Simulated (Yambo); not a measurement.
Yambo run on GaAl3N4 (space group Pm, No. 6). The wavefunctions come from this Quantum ESPRESSO step (PBE, PseudoDojo stringent norm-conserving files, scalar-relativistic):

```
&CONTROL
  calculation = 'nscf'
  pseudo_dir = './pseudo'
  outdir = './out'
/
&SYSTEM
  ibrav = 0
  nat = 8
  ntyp = 3
  ecutwfc = 114.0
  ecutrho = 456.0
  occupations = 'fixed'
  force_symmorphic = .true.
  nbnd = 379
/
&ELECTRONS
  conv_thr = 8e-09
  diago_full_acc = .true.
  diago_thr_init = 1e-08
/
ATOMIC_SPECIES
N 14.0070 N.upf
Al 26.9815 Al.upf
Ga 69.7230 Ga.upf
CELL_PARAMETERS angstrom
  5.043500392000   0.000000000000  -0.000202335000
  0.000000000000   3.130100114000   0.000000000000
 -0.003574227000   0.000000000000   5.417855407000
ATOMIC_POSITIONS crystal
N   0.111130593800   0.000000000000   0.666344897300
N   0.122512738700   0.500000000000   0.167209759000
N   0.625107458500   0.500000000000   0.840259665300
N   0.623172520100   0.000000000000   0.326227834700
Al   0.500213902000   0.500000000000   0.167387898000
Al   0.000954392900   0.500000000000   0.834904370900
Al   0.001049111700   0.000000000000   0.331643558800
Ga   0.499459282400   0.000000000000   0.666222016200
K_POINTS automatic
2 4 2 0 0 0
```

Yambo input:

```
rim_cut
gw0
dyson
el_el_corr
HF_and_locXC
ppa
em1d
RandQpts= 1000000
RandGvec= 1 Ry
EXXRLvcs= 114 Ry
VXCRLvcs= 456 Ry
Chimod= "HARTREE"
% BndsRnXp
 5 | 378 |
%
NGsBlkXp= 15 Ry
% LongDrXp
 1.0 | 1.0 | 1.0 |
%
PPAPntXp= 27.2114 eV
% GbndRnge
 1 | 378 |
%
GTermKind= "BG"
DysSolver= "n"
ExtendOut
% QPkrange
 1 | 1 | 25 | 26 |
 6 | 6 | 25 | 26 |
 8 | 8 | 25 | 26 |
 11 | 11 | 25 | 26 |
%
```

k points by index: 1 = Γ, 6 = (0, -0.5, -0.5), 8 = (-0.5, 0, -0.5), 11 = (-0.5, -0.5, 0).

Table of the .qp output:

```
#    K-point    Band    Eo [eV]    E [eV]    E-Eo [eV]    Vxc [eV]    Vnlxc [eV]    Sc|Eo [eV]    Sc|E [eV]    dSc/dw|Eo [eV]    Re(Z)    Im(Z)
#
    1    25    0.000000    -0.807620    -0.807620    -17.50504    -21.26803    2.742691    2.955371    -7.165069    0.791569    -0.001160
    1    26    3.566228    4.105997    0.539769    -13.28926    -8.763203    -3.866099    -3.986288    -6.058171    0.817905    -0.001024
    6    25    -0.632740    -1.531517    -0.898777    -17.17506    -21.15045    2.839786    3.076612    -7.169381    0.791469    -0.001160
    6    26    5.316000    5.825571    0.509572    -10.90519    -6.131493    -4.164753    -4.264127    -5.305724    0.836832    -0.974832E-3
    8    25    -0.730231    -1.608705    -0.878473    -17.37771    -21.27459    2.787051    3.018411    -7.165751    0.791553    -0.001186
    8    26    5.963228    6.625768    0.662540    -12.76428    -7.684615    -4.269821    -4.417125    -6.049101    0.818128    -0.001064
    11    25    -0.883636    -1.772965    -0.889329    -17.02219    -20.85527    2.710911    2.943751    -7.123585    0.792525    -0.001179
    11    26    6.231569    6.875544    0.643976    -12.30493    -7.256893    -4.267383    -4.404065    -5.774651    0.824935    -0.001050
```
(The two width columns are left out.) Convergence of these settings isn't established.

Spin-orbit coupling is not included.

Geometry relaxed with PBEsol.

The structure is a Materials Project entry; no match was found in the copy of COD used, and its stability was not checked.
